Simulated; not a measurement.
## Si₂Mo at a changed volume — field gradients at the nuclei

The cell is a structure deposited in the COD, relaxed with PBE at fixed cell and then changed (volume scaled by 1.02, ions relaxed).

```yaml
crystal:
  lattice:
    - [-1.61060, 1.61060, 3.95653]
    - [1.61060, -1.61060, 3.95653]
    - [1.61060, 1.61060, -3.95653]
  atoms:
    - { symbol: Si, position: [0.33522, 0.33522, 0.00000] }
    - { symbol: Si, position: [0.66478, 0.66478, 0.00000] }
    - { symbol: Mo, position: [0.00000, 0.00000, 0.00000] }
```

Atoms are numbered from 1 in the order listed; like atoms form one site, named after its first atom.

All values are calculated (DFT, PBE, plane waves and PAW, scalar-relativistic, 420 eV cutoff, Γ-centred 20×20×20 k-points, Fermi–Dirac smearing 0.05 eV), not measured.

C_Q = eQV_zz/h, which is 24.18 MHz for Q = 1 b and V_zz = 10²¹ V/m²; η = (V_xx − V_yy)/V_zz. Directions are in the Cartesian axes of the cell vectors above, for the atom listed; none is given where the gradient is under 0.02 or η is above 0.95.

```tsv
site	first atom	first shell	V_zz (10²¹ V/m²)	η	direction of V_zz (x, y, z)
Si	1	5 Si at 2.61–2.65 Å, 5 Mo at 2.62–2.65 Å	-1.01	0.00	0.00 0.00 1.00
Mo	3	10 Si at 2.62–2.65 Å	-5.60	0.00	0.00 0.00 1.00
```

An axis of threefold or higher order runs through Si and Mo, so V_zz lies along it and η is zero.

With no gap above 0.1 eV, as in a metal, the gradients can converge slowly in k. Without spin–orbit coupling (the program notes it for Mo) the gradients can shift by some per cent, and by up to a factor of two, as the program warns.

Time and hardware: the run behind this (3 atoms in its input) took 51 s of wall time on one thread of Arm Neoverse V1, with a peak memory of 0.69 GiB. The command was `dft run input.yaml --threads 1 --pin off --max-ram 3072MiB --backend cpu --events-out ev --progress --plain --runs-dir out`. The host was shared, and the program was a development build.
